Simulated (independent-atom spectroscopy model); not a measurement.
## X-ray reflectivity of Pt / Ir / VO₂ / La₂O₃ / InP

Model calculation of the specular X-ray reflectivity by Parratt recursion with Névot-Croce roughness and Henke factors; no beam divergence or background; θ is the grazing angle of incidence, not 2θ. Photon energy 6930.3 eV; layers from the top.

| layer | density (g/cm³) | thickness (nm) | roughness of its top (nm) |
| --- | --- | --- | --- |
| Pt | 20.67 | 5.98 | 0.74 |
| Ir | 19.71 | 5.88 | 0.13 |
| VO₂ | 3.96 | 47.2 | 0.78 |
| La₂O₃ | 6.42 | 17.4 | 0.11 |
| InP | 4.81 | substrate | 0.36 |

(θ (°), log₁₀ R): (0.060, -0.01), (0.070, -0.01), (0.080, -0.01), (0.090, -0.02), (0.100, -0.02), (0.110, -0.02), (0.120, -0.02), (0.130, -0.02), (0.140, -0.02), (0.150, -0.03), (0.160, -0.03), (0.170, -0.03), (0.180, -0.03), (0.190, -0.03), (0.200, -0.04), (0.210, -0.04), (0.220, -0.04), (0.230, -0.04), (0.240, -0.04), (0.250, -0.05), (0.260, -0.05), (0.270, -0.05), (0.280, -0.05), (0.290, -0.06), (0.300, -0.06), (0.310, -0.06), (0.320, -0.06), (0.330, -0.07), (0.340, -0.07), (0.350, -0.07), (0.360, -0.07), (0.370, -0.08), (0.380, -0.08), (0.390, -0.08), (0.400, -0.09), (0.410, -0.09), (0.420, -0.09), (0.430, -0.10), (0.440, -0.10), (0.450, -0.11)

Away from its ends the grid shows no minima deeper than 0.02 in log₁₀ R, and log₁₀ R is -0.1 at 0.45°.
